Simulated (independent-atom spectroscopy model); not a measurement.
**SmAlCu: X-ray fluorescence**

Material: SmAlCu, density 6.729 g/cm³ (from a DFT-relaxed cell). Calculated with the Sherman equation for a thick sample under monochromatic light: primary fluorescence only, ideal detector. Only a fixed set of main lines is modelled (Kα, Kβ; from Sc Lℓ, Lη, Lα, Lβ1-4,6,15, Lγ1-3; from Gd Mα and Mβ, which are rough), and Siegbahn partners within 80 eV are merged at their weighted mean. Lines under 1 keV or 0.3 % are left out.

Input settings:

```yaml
task: "xrf"
elements: ["Sm", "Al", "Cu"]
counts: [1, 1, 1]
density: 6.729   # g/cm^3
photon_energy: 12.0   # keV
incidence_angle: 45   # deg
take_off_angle: 45   # deg
```

Conditions: 12 keV photons, incidence 45°, take-off 45° from the surface.

```csv
energy (keV),assignment,relative intensity,depth (μm)
4.993,Sm Lℓ,1.7,2.5
5.589,Sm Lη,0.75,3.0
5.633,"Sm Lα1,2",50.5,3.1
6.196,Sm Lβ4,4.7,3.6
6.206,Sm Lβ1,33.9,3.6
6.317,Sm Lβ3,7.0,3.7
6.370,Sm Lβ6,0.57,3.7
6.587,"Sm Lβ2,15",10.5,3.9
7.183,Sm Lγ1,4.4,2.7
7.482,"Sm Lγ2,3",1.9,2.4
8.041,"Cu Kα1,2",100.0,2.5
8.905,"Cu Kβ1,3",15.9,2.9
```

The depth is the 1/e sampling depth of each line in this geometry.

No peak is listed for Al: its lines are not excited, lie outside the range or fall under the cut.
